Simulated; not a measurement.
Input file for the program:

Input:
```yaml
crystal:
  lattice:
    - [-1.7341556358, 1.7341556358, 2.2864408246]
    - [1.7341556358, -1.7341556358, 2.2864408246]
    - [1.7341556358, 1.7341556358, -2.2864408246]
  atoms:
    - { symbol: In, position: [0.0, 0.0, 0.0] }
kpoints:
  mp_grid: { grid: [17, 17, 17] }
basis: { xc_grid: 2 }
hamiltonian:
  xc: pbe
  pseudopotentials: { kind: paw }
scf:
  occupations: { method: gaussian, width: 0.1 }
relax:
  f_tol: 0.01
  max_steps: 60
  cell: { stress_tol: 0.008 }
output: { eigenvalues: true }
```

Output (shortened):

```
Pseudopotential: In, paw, valence charge 13
Functional definition: PBE
Crystal: 1 atoms, lattice volume = 27.504 Å³
Basis set: ecut = 420 eV, 535 PW (Γ), exchange–correlation on 48×48×48 points (8 copies of the dense FFT grid, shifted against one another)
Bands: 11, of which v1, the nominal top of the filled ones, is band 7 counted from 1 (6 counted from 0)
Symmetry: 16 space group operations
Space group: I4/mmm (ITA 139), of the structure as read, at distance tolerance 3.0e-5 Å
k-points: 405 of 4913
SCF iter   1: F=—  HF=-5597.847869 eV  |F-HF|=—  |Δ(HF+E_count)|=         —  Δρ=1.10e-3  dr2=2.07e-4  ethr=1.77e-3  ⟨swp⟩=5.0  Hψ=26087  notcnv=0
preconditioner: auto → none
SCF iter   2: F=—  HF=-5597.847440 eV  |F-HF|=—  |Δ(HF+E_count)|=   4.29e-4  Δρ=5.92e-4  dr2=9.19e-5  ethr=1.59e-6  ⟨swp⟩=2.0  Hψ=9885  notcnv=0
SCF iter   3: F=—  HF=-5597.847478 eV  |F-HF|=—  |Δ(HF+E_count)|=   3.78e-5  Δρ=5.37e-4  dr2=5.26e-5  ethr=7.07e-7  ⟨swp⟩=2.0  Hψ=6898  notcnv=0
SCF iter   4: F=—  HF=-5597.847451 eV  |F-HF|=—  |Δ(HF+E_count)|=   2.68e-5  Δρ=1.57e-4  dr2=4.17e-6  ethr=4.05e-7  ⟨swp⟩=2.3  Hψ=6854  notcnv=0
SCF iter   5: F=—  HF=-5597.847450 eV  |F-HF|=—  |Δ(HF+E_count)|=   1.45e-6  Δρ=1.12e-4  dr2=2.17e-6  ethr=3.20e-8  ⟨swp⟩=2.0  Hψ=6897  notcnv=0
SCF iter   6: F=—  HF=-5597.847449 eV  |F-HF|=—  |Δ(HF+E_count)|=   1.00e-6  Δρ=5.38e-5  dr2=4.83e-7  ethr=1.67e-8  ⟨swp⟩=2.0  Hψ=6477  notcnv=0
SCF iter   7: F=-5597.847449 eV  HF=-5597.847449 eV  |F-HF|=3.11e-8  |Δ(HF+E_count)|=   2.88e-7  Δρ=1.21e-5  dr2=2.38e-8  ethr=7.69e-10  ⟨swp⟩=4.5  Hψ=17924  notcnv=0
SCF 1 converged in 7 iterations: F = -5597.847449 eV  dr2 = 2.38e-8
relax step   1: F+E_penalty+E_count = -5597.84744854 eV  Δ(F+E_penalty+E_count) = +0.000e0 eV  max|allowed force component| = 0.000e0 eV/Å  Δτ_max = 0.0000 Å  P = -0.063 GPa  Ω = 27.504 Å³  (7 SCF iters, dr2 threshold 1.00e-7 eV, accepted)
Crystal: 1 atoms, lattice volume = 27.469 Å³
iter 1 solved again at ethr=9.51e-8 eV; its pass at ethr=3.10e-3 eV (dr2=1.24e-5 eV) is discarded
SCF iter   1: F=—  HF=-5597.847635 eV  |F-HF|=—  |Δ(HF+E_count)|=         —  Δρ=6.72e-5  dr2=8.14e-7  ethr=9.51e-8  ⟨swp⟩=3.5  Hψ=38617  notcnv=0
preconditioner: auto → none
SCF iter   2: F=—  HF=-5597.847635 eV  |F-HF|=—  |Δ(HF+E_count)|=   2.70e-7  Δρ=3.46e-5  dr2=1.82e-7  ethr=6.26e-9  ⟨swp⟩=2.0  Hψ=7041  notcnv=0
SCF iter   3: F=-5597.847636 eV  HF=-5597.847636 eV  |F-HF|=3.60e-9  |Δ(HF+E_count)|=   9.55e-8  Δρ=7.44e-6  dr2=1.22e-8  ethr=7.12e-10  ⟨swp⟩=5.8  Hψ=19206  notcnv=0
SCF 2 converged in 3 iterations: F = -5597.847636 eV  dr2 = 1.22e-8
relax step   2: F+E_penalty+E_count = -5597.84763553 eV  Δ(F+E_penalty+E_count) = -1.870e-4 eV  max|allowed force component| = 0.000e0 eV/Å  Δτ_max = 0.0000 Å  P = -0.022 GPa  Ω = 27.469 Å³  energy of the carried Pulay correction = +8.858e-6 eV  (3 SCF iters, …
Crystal: 1 atoms, lattice volume = 27.461 Å³
iter 1 solved again at ethr=1.47e-7 eV; its pass at ethr=3.10e-3 eV (dr2=1.91e-5 eV) is discarded
SCF iter   1: F=—  HF=-5597.847713 eV  |F-HF|=—  |Δ(HF+E_count)|=         —  Δρ=8.22e-5  dr2=9.45e-7  ethr=1.47e-7  ⟨swp⟩=3.5  Hψ=38613  notcnv=0
preconditioner: auto → none
SCF iter   2: F=—  HF=-5597.847714 eV  |F-HF|=—  |Δ(HF+E_count)|=   5.55e-7  Δρ=4.24e-5  dr2=2.58e-7  ethr=7.27e-9  ⟨swp⟩=1.0  Hψ=4461  notcnv=0
SCF iter   3: F=-5597.847714 eV  HF=-5597.847714 eV  |F-HF|=1.63e-9  |Δ(HF+E_count)|=   1.73e-7  Δρ=2.73e-6  dr2=1.70e-9  ethr=2.77e-10  ⟨swp⟩=4.0  Hψ=21919  notcnv=0
SCF 3 converged in 3 iterations: F = -5597.847714 eV  dr2 = 1.70e-9
relax step   3: F+E_penalty+E_count = -5597.84771385 eV  Δ(F+E_penalty+E_count) = -7.832e-5 eV  max|allowed force component| = 0.000e0 eV/Å  Δτ_max = 0.0000 Å  P = -0.013 GPa  Ω = 27.461 Å³  energy of the carried Pulay correction = +1.085e-5 eV  (3 SCF iters, …
Crystal: 1 atoms, lattice volume = 27.445 Å³
iter 1 solved again at ethr=2.10e-10 eV; its pass at ethr=3.10e-3 eV (dr2=2.73e-8 eV) is discarded
SCF iter   1: F=—  HF=-5597.847718 eV  |F-HF|=—  |Δ(HF+E_count)|=         —  Δρ=1.19e-5  dr2=5.46e-8  ethr=2.10e-10  ⟨swp⟩=3.2  Hψ=37072  notcnv=0
preconditioner: auto → none
SCF iter   2: F=—  HF=-5597.847718 eV  |F-HF|=—  |Δ(HF+E_count)|=   1.16e-7  Δρ=6.35e-6  dr2=5.88e-9  ethr=2.10e-10  ⟨swp⟩=2.0  Hψ=7078  notcnv=0
SCF iter   3: F=—  HF=-5597.847718 eV  |F-HF|=—  |Δ(HF+E_count)|=  1.34e-10  Δρ=2.12e-6  dr2=7.89e-10  ethr=4.52e-11  ⟨swp⟩=1.0  Hψ=4455  notcnv=0
SCF iter   4: F=-5597.847718 eV  HF=-5597.847718 eV  |F-HF|=0.00e0  |Δ(HF+E_count)|=  9.28e-11  Δρ=8.85e-8  dr2=1.56e-12  ethr=3.62e-12  ⟨swp⟩=4.0  Hψ=11914  notcnv=0
SCF 4 converged in 4 iterations: F = -5597.847718 eV  dr2 = 1.56e-12
relax step   4: F+E_penalty+E_count = -5597.84771835 eV  Δ(F+E_penalty+E_count) = -4.501e-6 eV  max|allowed force component| = 0.000e0 eV/Å  Δτ_max = 0.0000 Å  P = +0.009 GPa  Ω = 27.445 Å³  energy of the carried Pulay correction = +1.510e-5 eV  (4 SCF iters, …
Crystal: 1 atoms, lattice volume = 27.451 Å³
iter 1 solved again at ethr=3.07e-11 eV; its pass at ethr=3.10e-3 eV (dr2=3.99e-9 eV) is discarded
SCF iter   1: F=—  HF=-5597.847717 eV  |F-HF|=—  |Δ(HF+E_count)|=         —  Δρ=4.11e-6  dr2=6.01e-9  ethr=3.07e-11  ⟨swp⟩=3.1  Hψ=36804  notcnv=0
preconditioner: auto → none
SCF iter   2: F=—  HF=-5597.847717 eV  |F-HF|=—  |Δ(HF+E_count)|=   1.32e-7  Δρ=2.35e-6  dr2=8.15e-10  ethr=3.07e-11  ⟨swp⟩=2.0  Hψ=6897  notcnv=0
SCF iter   3: F=-5597.847717 eV  HF=-5597.847717 eV  |F-HF|=3.64e-12  |Δ(HF+E_count)|=  8.19e-12  Δρ=6.32e-7  dr2=8.02e-11  ethr=1.44e-12  ⟨swp⟩=4.0  Hψ=11939  notcnv=0
SCF 5 converged in 3 iterations: F = -5597.847717 eV  dr2 = 8.02e-11
relax step   5: F+E_penalty+E_count = -5597.84771691 eV  Δ(F+E_penalty+E_count) = +1.440e-6 eV  max|allowed force component| = 0.000e0 eV/Å  Δτ_max = 0.0000 Å  P = +0.000 GPa  Ω = 27.451 Å³  energy of the carried Pulay correction = +1.349e-5 eV  (3 SCF iters, …
Crystal: 1 atoms, lattice volume = 27.451 Å³
iter 1 solved again at ethr=5.83e-8 eV; its pass at ethr=3.10e-3 eV (dr2=7.57e-6 eV) is discarded
SCF iter   1: F=—  HF=-5597.847704 eV  |F-HF|=—  |Δ(HF+E_count)|=         —  Δρ=1.48e-5  dr2=6.98e-9  ethr=5.83e-8  ⟨swp⟩=3.5  Hψ=39419  notcnv=0
preconditioner: auto → none
SCF iter   2: F=—  HF=-5597.847704 eV  |F-HF|=—  |Δ(HF+E_count)|=   7.57e-8  Δρ=7.35e-6  dr2=1.59e-9  ethr=5.37e-11  ⟨swp⟩=2.5  Hψ=7087  notcnv=0
SCF iter   3: F=—  HF=-5597.847704 eV  |F-HF|=—  |Δ(HF+E_count)|=   3.80e-8  Δρ=5.43e-7  dr2=3.28e-11  ethr=1.22e-11  ⟨swp⟩=2.2  Hψ=6572  notcnv=0
SCF iter   4: F=—  HF=-5597.847704 eV  |F-HF|=—  |Δ(HF+E_count)|=  1.24e-10  Δρ=1.34e-7  dr2=1.12e-12  ethr=2.52e-13 (applied; sched 1.00e-12)  ⟨swp⟩=2.0  Hψ=7068  notcnv=0
SCF iter   5: F=-5597.847704 eV  HF=-5597.847704 eV  |F-HF|=9.09e-13  |Δ(HF+E_count)|=  1.00e-11  Δρ=1.68e-8  dr2=2.36e-14  ethr=1.00e-12  ⟨swp⟩=4.8  Hψ=15325  notcnv=0
SCF 6 converged in 5 iterations: F = -5597.847704 eV  dr2 = 2.36e-14
relax step   6: F+E_penalty+E_count = -5597.84770418 eV  Δ(F+E_penalty+E_count) = +1.273e-5 eV  max|allowed force component| = 0.000e0 eV/Å  Δτ_max = 0.0000 Å  P = +0.000 GPa  Ω = 27.451 Å³  stress off target by 2.66e-4 GPa  SCF on the basis re-selected at …
basis re-selected at this cell: Δ(F+E_penalty+E_count) = +1.273e-5 eV, ΔP =  0.000 GPa vs the last step
SCF converged after 5 iterations
Stability not checked: this state was not tested for a lower state beside it, because too few of the mixer's solves of this state at the end of the SCF gave a …
Free energy (F): -5597.847704 eV
Harris-Foulkes:  -5597.847704 eV  (|F-HF|=9.09e-13)
Internal energy: -5597.845927 eV  (E = F + TS)
E sigma→0 (E₀):  -5597.846816 eV
Entropy (-TS):   -0.001777 eV (-1.777 meV/atom)
Fermi energy:    9.607428 eV
--- Per-component energies (eV) ---
  E_band       = -31.329580
  E_kinetic    = 240.848049
  E_local      = -1104.128016  (includes V_loc(G=0)·N_el)
  E_nonlocal   = 366.035101
  E_hartree    = 432.192449
  E_xc         = -215.811415
  E_vxc        = -99.709967  (∫ρ·V_xc dr)
  E_paw        = -4152.015461  (= ΣΔE_a)
  E_vpaw       = -298.759666  (= ΣTr[D̂ρ^β])
  E_aug_tail   = 0.000025  (compensation charges beyond the density's cutoff)
  E_ewald      = -1164.966659
  E_smearing   = -0.001777  (= −TS)
  E_closure    = 0.000000  (closes the sum)
  Σ components = -5597.847704   (vs F -5597.847704, Δ=0.00e0)
  [band-id]    e_kinetic+e_local+e_nonlocal+2·e_hartree+e_vxc+e_vpaw+e_augmentation_tail = -31.329576   (vs E_band -31.329580, Δ=3.84e-6)
--- Forces (eV/Å), atoms counted from 1 ---
  atom   1  In     0.00000000     0.00000000     0.00000000
  max |Σ_I F_I| component: 0.0 eV/Å
--- Stress (GPa, compression-positive) ---
        0.000266       0.000000       0.000000
        0.000000       0.000266       0.000000
        0.000000       0.000000      -0.000213
  P = ⅓ Tr σ = 0.0001 GPa (0.001 kbar)
--- Band table (eV; the first three rows and the last of 405) ---
  k-point 0: bands = ["-5.0146", "-5.0146", "-4.9484", "-4.8783", "-4.8117", "0.3794", "19.6599", "19.8086", "19.8086", "21.0435", "23.1754"]
  k-point 1: bands = ["-5.0205", "-5.0031", "-4.9406", "-4.8811", "-4.8113", "0.4728", "19.1025", "19.2575", "19.4551", "20.5917", "23.7897"]
  k-point 2: bands = ["-5.0373", "-4.9698", "-4.9179", "-4.8930", "-4.8071", "0.7543", "18.0225", "18.1965", "18.5873", "19.8199", "21.9422"]
  k-point 404: bands = ["-5.1587", "-5.0956", "-4.7213", "-4.6716", "-4.6674", "8.0028", "8.0768", "12.4891", "13.0769", "16.3129", "17.0444"]
--- Relaxed structure (5 steps of the walk, 5 accepted, 1 SCFs on fresh bases) ---
  F+E_penalty+E_count = -5597.84770418 eV   max|allowed force component| = 0.000e0 eV/Å   (the final SCF, on the basis selected at the relaxed cell)
  cell:  # Å, volume = 27.4509 Å³
    - [-1.7265758533691262, 1.7265758533691262, 2.302108844689471]
    - [1.7265758533691262, -1.7265758533691262, 2.302108844689471]
    - [1.7265758533691262, 1.7265758533691262, -2.302108844689471]
  atoms:
    - { symbol: In, position: [0.0, 0.0, 0.0] }
```

Cost: very roughly 40 core-seconds on shared cores.

Its axis ratio c/a = 1.33 departs by over 6 % from that of the usual cell of this phase: another minimum, or an error of the functional. The cell was relaxed with PBE under the symmetry of its start; its stability against distortions is not shown here. Scalar-relativistic: spin–orbit coupling is off unless named, which matters more the heavier the elements.

Potentials: the later of the program's two PAW sets.

The program is a plane-wave DFT code.
